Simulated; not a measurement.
Clean, relaxed (001) surface of LiPt, space group P-6m2 (No. 187) (top face towards +c; atoms held fixed, by place in the list: 1, 2):

```xyz
4
Lattice="2.7196 0.0000 0.0000 -1.3598 2.3552 0.0000 0.0000 0.0000 23.3095" Properties=species:S:1:pos:R:3 pbc="T T T"
Li    0.0000    0.0000    8.5000
Pt    1.3598    0.7851   10.6032
Li    0.0000    0.0000   12.8215
Pt    1.3598    0.7851   14.8117
```

Computed with an electronic-structure code, DFT PBEsol, scalar-relativistic, plane waves, PAW. Settings: cutoff 420 eV, Γ-centred mesh 12×12×1 on the computed 4-atom cell, Gaussian smearing of 0.10 eV; no spin polarisation. The cell repeats along c with a dipole correction in the vacuum.

CO is put at the bridge (Pt-Pt) at (0.17, 0.83) site, one adsorbate per 6.4 Å², and relaxed. The adsorption energy is E(slab + adsorbate) − E(slab) − E(free adsorbate, spin-polarised where open-shell). Heights count from the highest slab atom after relaxation. Bonded neighbours lie within 1.25 times the sum of covalent radii (1.35 for H) and, on that scale, within 12 % of the closest. With the adsorbate the cell is lengthened along c to keep the vacuum.

(1) How strongly does it bind, and where does its anchoring atom end?

(2) How high does its anchoring atom sit over the highest slab atom, and what is the shortest contact with the surface?

(3) The clean face has a work function of 5.74 eV. How does the adsorbate change it?

(4) Does the adsorbate stay in one piece?

Each end is the local minimum or symmetric point that its start leads to. The slab is only 6.3 Å thick, so the energies aren't converged with thickness.

For at least one of the starts the bottom face's work function also shifts by over 0.1 eV: the slab is too thin to screen the adsorbate, so the work functions aren't converged with thickness.

Results:

(1) -0.12 eV; at (0.18, 0.82), 2 bonded neighbours (Pt).

(2) 1.51 Å; C–Pt 2.04 Å.

(3) By +0.48 eV.

(4) Yes.

Cost: 4 runs of about 5.1 core-minutes in all, on Intel Xeon Platinum 8375C (Ice Lake) (shared hosts).